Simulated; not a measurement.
SrCrF₆, settings compared

The command:

```bash
dft run input.yaml --threads 1 --pin off --max-ram 2560MiB --backend cpu --events-out ev --progress --plain --runs-dir out
```

The input file (plane waves):

```yaml
crystal:
  lattice:
    - [3.60844526, 2.08333529, 2.32238908]
    - [-3.60844526, 2.08333529, 2.32238908]
    - [0.0, -4.16667058, 2.32238908]
  atoms:
    - { symbol: Sr, position: [0.5, 0.5, 0.5] }
    - { symbol: F, position: [0.263, 0.888, 0.263] }
    - { symbol: F, position: [0.263, 0.263, 0.888] }
    - { symbol: F, position: [0.888, 0.263, 0.263] }
    - { symbol: F, position: [0.737, 0.112, 0.737] }
    - { symbol: F, position: [0.112, 0.737, 0.737] }
    - { symbol: F, position: [0.737, 0.737, 0.112] }
    - { symbol: Cr, position: [0.0, 0.0, 0.0], spin: 1.7 }
kpoints:
  mp_grid: { grid: [4, 4, 4], shift: [0, 0, 0] }
magnetization:
  spin_polarized: true
scf:
  occupations: { method: methfessel_paxton, width: 0.1849 }
hamiltonian:
  pseudopotentials: { kind: paw }
  xc: r2scan
  hubbard:
    projectors: all-electron-ortho-atomic
    sites: [{ species: Cr, l: d, u_eff: 5.43 }]
basis:
  ecutwfc: 500
output:
  forces: true
  stress: true
  eigenvalues: true
```

Origin of the cell: a database entry, scaled a little.

Output of this run (shortened):

```
SCF iter   1: F=—  HF=-11800.712378 eV  Δρ=8.54e-2  dr2=1.06e1  dr2_τ=1.09e-1  dr2_m=1.58e0  M=2.000 μB ∫|m|=2.881 μB  defer=3
SCF iter   2: F=—  HF=-11800.036023 eV  Δρ=2.20e-2  dr2=2.44e0  dr2_τ=3.86e-2  dr2_m=2.05e-2  M=2.000 μB ∫|m|=2.739 μB  defer=55  κ⁻¹=1.0e0(r=1)
SCF iter   3: F=—  HF=-11800.637463 eV  Δρ=1.63e-2  dr2=1.78e0  dr2_τ=9.41e-3  dr2_m=3.25e-3  M=2.000 μB ∫|m|=2.766 μB  defer=55  κ⁻¹=8.3e-3(r=2)
SCF iter   4: F=—  HF=-11800.548466 eV  Δρ=1.30e-2  dr2=3.61e-1  dr2_τ=1.38e-2  dr2_m=2.32e-2  M=2.000 μB ∫|m|=2.934 μB  defer=55  κ⁻¹=2.3e-4(r=3)
SCF iter   5: F=—  HF=-11800.666085 eV  Δρ=1.17e-2  dr2=3.55e-1  dr2_τ=5.87e-3  dr2_m=1.04e-2  M=2.000 μB ∫|m|=2.800 μB  defer=80  κ⁻¹=6.4e-5(r=4)
[… 23 lines left out …]
SCF iter  29: F=—  HF=-11801.145347 eV  Δρ=2.02e-5  dr2=1.41e-6  dr2_τ=1.91e-8  dr2_m=9.07e-9  M=2.000 μB ∫|m|=2.281 μB  defer=50
SCF iter  30: F=—  HF=-11801.145348 eV  S|Δr|=    0.00e0  Δρ=1.52e-5  dr2=1.16e-6  dr2_τ=1.22e-8  dr2_m=1.32e-10  M=2.000 μB ∫|m|=2.281 μB  defer=50  κ⁻¹=1.0e0(r=1)
SCF iter  31: F=—  HF=-11801.145348 eV  S|Δr|=    0.00e0  Δρ=5.24e-6  dr2=2.80e-7  dr2_τ=1.59e-9  dr2_m=1.81e-10  M=2.000 μB ∫|m|=2.282 μB  defer=50  κ⁻¹=2.1e-2(r=2)
SCF iter  32: F=—  HF=-11801.145348 eV  S|Δr|=    0.00e0  Δρ=4.84e-6  dr2=1.77e-7  dr2_τ=1.29e-9  dr2_m=2.12e-11  M=2.000 μB ∫|m|=2.282 μB  defer=50  κ⁻¹=8.4e-3(r=3)
SCF iter  33: F=-11801.145348 eV  HF=-11801.145348 eV  S|Δr|=    0.00e0  Δρ=3.11e-6  dr2=5.85e-8  dr2_τ=3.14e-10  dr2_m=2.42e-10  M=2.000 μB ∫|m|=2.282 μB
an SCF along what the orbitals of the run's state read of its open shells (or to have them read: on a GPU, or by another smearing), with 10 of the crystal's symmetry operations given up (36 k […]
this state was not tested for a lower state beside it, because cold or Methfessel-Paxton smearing, or corrected tetrahedra, fill the levels in a way that the test cannot read (fill_not_monotonic; see scf.lower_state_search)
SCF converged after 2 iterations
Magnetization: 2.0000 μB (34.0000 up, 32.0000 down)
Absolute magnetization: 2.3553 μB (∫|ρ↑−ρ↓|, with the PAW one-centre terms)
Spin contamination: 0.0409 ħ² per cell (⟨S²⟩ above its minimum at these occupations)
Per-site moments (μB) at R_I (Å): [(-0.000658, 1.077375), (-0.024001, 0.756781), (-0.024001, 0.756781), (-0.003260, 0.756781), (-0.024001, 0.756781), (-0.003260, 0.756781), (-0.024001, 0.756781), (1.728122, 0.756781)]
Free energy (F): -11801.262264 eV
Harris-Foulkes:  -11801.262264 eV  (|F-HF|=1.85e-9)
Internal energy: -11801.262264 eV  (E = F + TS)
E sigma→0 (E₀):  -11801.262264 eV
Fermi energy:    3.876446 eV
--- Per-component energies (eV) ---
  E_band       = -721.652781
  E_kinetic    = 1826.533276
  E_local      = -6458.057883  (includes V_loc(G=0)·N_el)
  E_nonlocal   = 711.145171
  E_hartree    = 2446.796871
  E_xc         = -775.488219
  E_vxc        = -1072.773373  (∫ρ·V_xc dr)
  E_hubbard    = 3.869728  (on-site DFT+U / exact-exchange correction)
  E_vhub       = -2.613688  (the Hubbard potential's part of the band-sum identity)
  E_paw        = -5129.961512  (= ΣΔE_a)
  E_vpaw       = -692.607457  (= ΣTr[D̂ρ^β])
  E_aug_tail   = 0.006397  (compensation charges beyond the density's cutoff)
  E_vtau       = 73.119476  (kinetic-family band-sum trace: ∫τ·v_τ [+ j·A + Jᵃ·Aᵃ] dr)
  E_ewald      = -4425.499379
[… 9 lines left out …]
  atom   5  F      0.493770    -0.352045    -0.733167
  atom   6  F     -0.261684    -0.151083    -0.863820
  atom   7  F     -0.057995     0.603640    -0.733167
  atom   8  Cr    -0.000000     0.000000    -0.000000
  max |Σ_I F_I| component: 5.55e-17 eV/Å
--- Stress (GPa, compression-positive) ---
       -4.617901       0.508911      -0.658871
        0.508911      -5.205541      -0.380399
       -0.658822      -0.380371       4.418123
  P = ⅓ Tr σ = -1.8018 GPa (-18.018 kbar)
Occupation matrices written to <dir>
```

The same input was run again with these changes:

1. `kpoints.mp_grid.shift` [0, 0, 0] → [0.5, 0.5, 0.5]; `crystal.symmetry` default → { detect: false }
2. `hamiltonian.hubbard` { projectors: all-electron-ortho-atomic, sites: [{ species: Cr, l: d, u_eff: 5.43 }] } → { sites: [{ species: Cr, l: d, u_eff: 3.0 }], double_counting: amf }; `hamiltonian.pseudopotentials` { kind: paw } → { kind: paw, source: jth }
3. `kpoints.mp_grid.shift` [0, 0, 0] → [0.5, 0.5, 0.5]

| run | end | SCF iterations | P (GPa) | max force component (eV/Å) | moment (μB) | ΔE(σ→0) (meV/atom) |
| --- | --- | --- | --- | --- | --- | --- |
| base | converged | 50 | -1.80 | 0.864 | 2.00 | 0 |
| 1 | cut by time | 63 | – | – | – | – |
| 2 | converged | 47 | -2.31 | 0.804 | 2.00 | – |
| 3 | cut by time | 44 | – | – | – | – |

Energies are compared only where functional, datasets, charge and starting cell are the same.

Caveats of the base run: one start, so the magnetic state may not be the lowest; wide smearing.

Run 2: the cutoff lies below the datasets' advice.

The base run took 7.9 min on 1 thread of Arm Neoverse V2, with other jobs on the host, peak memory 1.3 GiB, from the program's own first density.
